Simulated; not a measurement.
GaP:
Space group P6₃mc (No. 186); a = b = 3.799 Å, c = 6.266 Å, α = β = 90.00°, γ = 120.00°

```
atom  site  symmetry       x       y       z
----  ----  --------  ------  ------  ------
Ga      2b       3m.  0.3333  0.6667  0.0001
P       2b       3m.  0.3333  0.6667  0.3739
```

Relaxed with LDA.

Task: Decompose the optical modes at the zone centre into irreducible representations, and say which are infrared and Raman allowed.

Result: Point group 6mm: Γ_opt = A1 + 2B1 + E1 + 2E2. Infrared: A1, E1. Raman: A1, E1, E2.

Task: Assign frequencies (DFPT, DFT-LDA with PAW potentials; without the LO–TO term).

Result: E2 75, B1 233, E2 357, A1 363, E1 366, B1 374 cm⁻¹.

Subscripts of B labels follow the axes of the standard setting.

Space group P6_3mc (wurtzite). The first step of the workflow began from a Materials Project structure, measured or hypothetical; the Crystallography Open Database copy checked does not list it. It is not the phase usual at ambient conditions (space group No. 216). Symmetry was held in the LDA relaxation; its stability against distortions is not shown here. Spin–orbit coupling is left out wherever it is not named.

Potentials: the later of the program's two PAW sets.
